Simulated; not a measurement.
HgO:
```yaml
crystal:
  lattice:
    - [6.58147, 0.00000, 0.00000]
    - [0.00000, 5.38607, 0.00000]
    - [0.00000, 0.00000, 3.47691]
  atoms:
    - { symbol: Hg, position: [0.61448, 0.75000, 0.74976] }
    - { symbol: Hg, position: [0.38552, 0.25000, 0.25024] }
    - { symbol: Hg, position: [0.88552, 0.25000, 0.24976] }
    - { symbol: Hg, position: [0.11448, 0.75000, 0.75024] }
    - { symbol: O, position: [0.86380, 0.75000, 0.08518] }
    - { symbol: O, position: [0.13620, 0.25000, 0.91482] }
    - { symbol: O, position: [0.63620, 0.25000, 0.58518] }
    - { symbol: O, position: [0.36380, 0.75000, 0.41482] }
```

Cartesian axes are those of the cell as given.

**Question.** Give the high-frequency dielectric tensor and the Born effective charge tensors of the independent atoms from DFPT, LDA (plane waves, PAW).

**Answer.** 
ε∞:
```
7.52  0.00  0.00
0.00  5.62  0.00
0.00  0.00  6.00
```
Z* of atom 1 (Hg), rows: field, columns: displacement, in e:
```
2.59  0.00  0.84
0.00  1.68  0.00
0.37  0.00  1.67
```
Z* of atom 5 (O), rows: field, columns: displacement, in e:
```
-2.59   0.00   0.02
 0.00  -1.68   0.00
-0.10   0.00  -1.67
```

Static charges for comparison (Bader): Hg1 +0.90, O5 -0.90 e. Born charges measure polarisation by displacement and can exceed these by far.

Space group Pnma. The first step of the workflow began from a Materials Project structure, measured or hypothetical; the Crystallography Open Database files this formula in space group No. 62, but the cells were not matched. Its standing as an ambient phase is unchecked. The cell was relaxed with LDA under the symmetry of its start; its stability against distortions is not shown here. A crystal of weakly bound chains computed without a dispersion correction: the cell and the soft elastic constants depend strongly on that. Spin–orbit coupling is left out wherever it is not named.

Potentials: the later of the program's two PAW sets.
